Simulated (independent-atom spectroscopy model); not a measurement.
PtS₂: microprobe k-ratios

Material: PtS₂, density 7.858 g/cm³ (from a cell in the Crystallography Open Database). k-ratios are calculated against notional pure-element standards by Monte Carlo with 8000 tracks; absorption is included, secondary fluorescence is not, and H to Be give no line.

Beam 10 keV at normal incidence, take-off angle 40°.

```
 line  mass share (%)  k-ratio  k / mass fraction  escaping fraction  mean depth (nm)
Pt Mα            75.3    0.677               0.90               0.89              110
 S Kα            24.7    0.267               1.08               0.79              110
```

Run: 0.26 s of CPU time on 1 thread of Intel(R) Xeon(R) Processor @ 2.60GHz (shared host), peak memory 0.87 GiB. The time includes the standards where they had not yet been cached.
